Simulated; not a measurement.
# NbC (rock salt): generalised stacking-fault energy along a line

NbC (rock salt) is sheared across one {100} plane: the third cell vector gains the shift, so faults repeat every 6.7 Å. The cut lies between planes 2.24 Å apart; the cell height is held.

```
NbC
1.0
    3.16916     0.00000     0.00000
    0.00000     3.16916     0.00000
    1.58458     1.58458     6.72280
C Nb
3 3
Direct
  0.00000   0.00000   0.83333
  0.33333   0.33333   0.16667
  0.66667   0.66667   0.50000
  0.50000   0.50000   0.83333
  0.83333   0.83333   0.16667
  0.16667   0.16667   0.50000
```

In-plane vectors a = (3.169, 0.000) Å, b = (0.000, 3.169) Å, area 10.04 Å². The shift is s times the vector a (length 3.169 Å), so s = 1 restores the start. Atoms relax along the normal only. γ = [E(shift) − E(0)] / area.

Computed with r2SCAN (plane waves to 500 eV, PAW, scalar-relativistic). k mesh 13×13×13 (Γ-centred), Fermi-Dirac smearing 0.05 eV. E is the zero-smearing estimate. Stress and pressure are positive under compression. With partly filled bands, the k mesh leaves noise in γ, roughly 0.02 J/m² as judged from a few cases. Faults lie only 6.7 Å apart, and holding the cell height raises γ above its relaxed value. NbC is run without spin polarisation. NbC was relaxed with its symmetry unable to fall. The zero of γ is zero shift.

```json
[
 {"s": "0.000", "γ (J/m²)": "0.00", "σ normal to the fault (GPa)": "-0.5"},
 {"s": "0.083", "γ (J/m²)": "0.27", "σ normal to the fault (GPa)": "0.9"},
 {"s": "0.167", "γ (J/m²)": "0.94", "σ normal to the fault (GPa)": "5.9"},
 {"s": "0.250", "γ (J/m²)": "1.71", "σ normal to the fault (GPa)": "12.3"},
 {"s": "0.333", "γ (J/m²)": "2.36", "σ normal to the fault (GPa)": "17.9"},
 {"s": "0.417", "γ (J/m²)": "2.76", "σ normal to the fault (GPa)": "21.2"},
 {"s": "0.500", "γ (J/m²)": "2.89", "σ normal to the fault (GPa)": "23.3"},
 {"s": "0.583", "γ (J/m²)": "2.76", "σ normal to the fault (GPa)": "21.2"},
 {"s": "0.667", "γ (J/m²)": "2.36", "σ normal to the fault (GPa)": "17.9"},
 {"s": "0.750", "γ (J/m²)": "1.71", "σ normal to the fault (GPa)": "12.3"},
 {"s": "0.833", "γ (J/m²)": "0.94", "σ normal to the fault (GPa)": "5.9"},
 {"s": "0.917", "γ (J/m²)": "0.27", "σ normal to the fault (GPa)": "0.9"}
]
```

Key numbers:

| Property | Value |
|---|---|
| Highest computed γ on the line | 2.89 J/m² |
| Position of the highest point | s = 0.500 |
| Local minima between the ends | no computed point is one |
| Steepest slope dγ/d(shift) before the first maximum (spline) | 30 GPa |

(The slope of γ gives the shear force per area between the displaced halves; near zero shift its curvature is an elastic stiffness.)
